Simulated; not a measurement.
An input:

Input:
```yaml
crystal:
  lattice:
    - [5.2971970125, 0.0, 0.0]
    - [-2.6485985062, 4.5875071817, 0.0]
    - [0.0, 0.0, 4.4187758052]
  atoms:
    - { symbol: Ca, position: [0.0, 0.0, 0.0] }
    - { symbol: Pd, position: [0.3333333333, 0.6666666667, 0.0] }
    - { symbol: Pd, position: [0.6666666667, 0.3333333333, 0.0] }
    - { symbol: Pd, position: [0.5, 0.0, 0.5] }
    - { symbol: Pd, position: [0.5, 0.5, 0.5] }
    - { symbol: Pd, position: [0.0, 0.5, 0.5] }
kpoints:
  mp_grid: { grid: [9, 9, 9] }
hamiltonian:
  xc: r2scan
  pseudopotentials: { kind: paw }
scf:
  occupations: { method: gaussian, width: 0.1 }
relax:
  f_tol: 0.01
  max_steps: 60
  cell: { stress_tol: 0.015 }
output: { eigenvalues: true }
```

**Question.** How many symmetry operations and irreducible k-points will the run report?

**Answer.** 24 operations, 60 of 729 k-points.

**Question.** With a cutoff of 500 eV, how many plane waves at Γ?

**Answer.** 2753.

It took around 100 core-seconds (rough) on shared server cores.

Space group P6/mmm. The first step of the workflow began from a Materials Project structure, measured or hypothetical; the Crystallography Open Database files this formula in space group No. 191, but the cells were not matched. Whether it is the stable phase at ambient conditions was not checked. Symmetry was held in the r²SCAN relaxation; whether a distortion lowers the energy is not shown. No spin polarisation was allowed.

Potentials: the later of the program's two PAW sets.

The program is a plane-wave DFT code.
